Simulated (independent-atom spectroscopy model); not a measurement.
## Electron backscattering and penetration of La₄Bi₂O₉

Material: La₄Bi₂O₉, density 6.185 g/cm³ (from a DFT-relaxed cell). Monte Carlo simulation with 6000 electron tracks, free-atom Dirac elastic cross sections and the Joy-Luo stopping power; no straggling, secondaries or channelling.

Beam tilt 30° from the normal.

```csv
beam (keV),backscatter coefficient,mean exit energy / beam energy,depth holding 99 % of tracks (nm),median deposition depth (nm),radius holding 90 % of exits (nm)
15,0.45,0.76,960,270,520
25,0.46,0.76,2200,620,1200
30,0.47,0.76,2900,830,1600
```

Run: 2.4 s of CPU time on 1 thread of Intel(R) Xeon(R) Processor @ 2.60GHz (shared host), peak memory 0.87 GiB.
